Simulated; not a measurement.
SnS2:
```
CELL_PARAMETERS angstrom
      3.66271     0.00000     0.00000
     -1.83135     3.17200     0.00000
      0.00000     0.00000     6.00770
ATOMIC_POSITIONS crystal
  Sn 0.00000 0.00000 0.00000
  S  0.33333 0.66667 0.24334
  S  0.66667 0.33333 0.75666
```

This is the r²SCAN+D4-relaxed structure. Cartesian axes are those of the cell as given.

All from the unnamed program at the r²SCAN+D4 level (PAW), unless another level is named. Estimate the Hill bulk and shear moduli.

33.5 and 21.7 GPa.

What about the elastic constants (relaxed ions, GPa)?

C11 = 134, C12 = 35.0, C13 = 9.7, C14 = -0.7, C33 = 25.1, C44 = 8.2.

Space group P-3m1 (CdI2 type). The r²SCAN+D4 relaxation kept the symmetry of its start; of distortions, only those at the zone centre were tested. Scalar-relativistic: spin–orbit coupling is off unless named, which matters more the heavier the elements.

Potentials: the later of the program's two PAW sets.
